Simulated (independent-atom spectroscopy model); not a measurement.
## Electron backscattering and penetration of BaNbS₃

Material: BaNbS₃, density 4.516 g/cm³ (from a DFT-relaxed cell). Simulated by single-scattering Monte Carlo in a thick homogeneous target (6000 tracks per energy, so values carry statistical noise): Dirac partial-wave elastic cross sections of free atoms and continuous slowing down by the Joy-Luo formula, without straggling or secondary electrons. Tracks are followed down to 3 % of the beam energy or 100 eV, whichever is larger.

Input settings:

```yaml
task: "sem"
elements: ["Ba", "Nb", "S"]
counts: [1, 1, 3]
density: 4.516   # g/cm^3
beam_energy: [5, 10, 15]   # keV
tilt: 45   # deg
```

Beam tilt 45° from the normal.

| beam (keV) | backscatter coefficient | mean exit energy / beam energy | depth holding 99 % of tracks (nm) | median deposition depth (nm) | radius holding 90 % of exits (nm) |
| --- | --- | --- | --- | --- | --- |
| 5 | 0.44 | 0.74 | 210 | 56 | 130 |
| 10 | 0.44 | 0.75 | 620 | 170 | 370 |
| 15 | 0.44 | 0.75 | 1200 | 330 | 720 |

Run: 1.2 s of CPU time on 1 thread of Intel(R) Xeon(R) Processor @ 2.60GHz (shared host), peak memory 0.87 GiB.
